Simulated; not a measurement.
# AcN (NiAs-type structure)

Level of theory: DFT, LDA, scalar-relativistic, no spin polarisation; plane waves to 600 eV with PAW datasets, 10×10×6 k-mesh, Gaussian smearing of 0.05 eV; PAW files: the program's generated set soft_2.

```yaml
crystal:
  lattice:
    - [3.72482, 0.00000, 0.00000]
    - [-1.86241, 3.22579, 0.00000]
    - [0.00000, 0.00000, 6.53145]
  atoms:
    - { symbol: Ac, position: [0.00000, 0.00000, 0.00000] }
    - { symbol: Ac, position: [0.00000, 0.00000, 0.50000] }
    - { symbol: N, position: [0.33333, 0.66667, 0.25000] }
    - { symbol: N, position: [0.66667, 0.33333, 0.75000] }
```

The structure was built from a prototype; whether the compound forms in it isn't claimed.

The cell has space group P6_3/mmc (read at 0.01 Å). In it the stress is -0.04, -0.04, -0.16, 0.00, 0.00, 0.00 GPa, so the shape isn't fully relaxed, and the largest force component 0.000 eV/Å. Each change below starts from this cell, without further relaxation. Stress is in GPa, positive in compression, in the order xx, yy, zz, yz, xz, xy; energies are counted from the cell above and are free energies with the smearing's entropy, which match forces and stress in a metal.

Task: What happens when atom 4 (N) is moved by 0.02 Å along x?

Result: The energy changes by 0.3 meV per cell, and the force on it along the shift is -0.0342 eV/Å (−F/u = 1.71 eV/Å²). Stress: -0.04, -0.04, -0.15, 0.00, 0.00, -0.05.
```tsv
atom	Fx (eV/Å)	Fy	Fz
Ac1	-0.004	0.000	0.002
Ac2	-0.004	0.000	-0.002
N3	0.041	0.000	0.000
N4	-0.034	0.000	0.000
```

Task: What stress follows from an engineering strain of 3 % in xz, atoms carried along?

Result: 0.06, 0.00, -0.04, 0.00, -0.54, 0.00 GPa; the energy changes by 3.9 meV per cell.
```
atom  Fx (eV/Å)      Fy     Fz
 Ac1      0.000   0.000  0.000
 Ac2      0.000   0.000  0.000
  N3      0.000  -0.013  0.000
  N4      0.000   0.013  0.000
```
The change of the stress over the strain gives a clamped-atom stiffness of about 18.0 GPa for this component.
In a harmonic crystal the energy would rise by V(½Cε² − σ₀ε), with σ₀ the stress of the unstrained cell, = 4.0 meV, which matches.

No spin–orbit coupling, a notable omission for heavy elements.

Timing: 3 timed runs behind this (LDA single point; inputs of 4 atoms) took 21 to 40 s of wall time each, on 4 threads (processor not recorded). The program was a development build.
